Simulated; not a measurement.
Space group Immm (No. 71); a = 3.8706 Å, b = 4.1170 Å, c = 5.6461 Å, α = 90.00°, β = 90.00°, γ = 90.00°

```csv
atom,site,symmetry,x,y,z
Ga,2c,mmm,0.0000,0.0000,0.5000
Sb,2a,mmm,0.0000,0.0000,0.0000
```

Task: Do the factor-group analysis of the Γ-point phonons.

Result: Point group mmm, 2 atoms in the primitive cell, 6 modes. Γ = 2B1u + 2B2u + 2B3u. Acoustic: B1u + B2u + B3u. IR active: B1u + B2u + B3u. Raman active: none. Silent: none. (Labels as in phonopy's character tables, standard setting.)

Cell and atoms are relaxed ones (LDA, not spin-polarised, no dispersion term). These elements were put into this structure type; it need not be a real phase. Worked out with spglib and pymatgen to 0.01 Å.
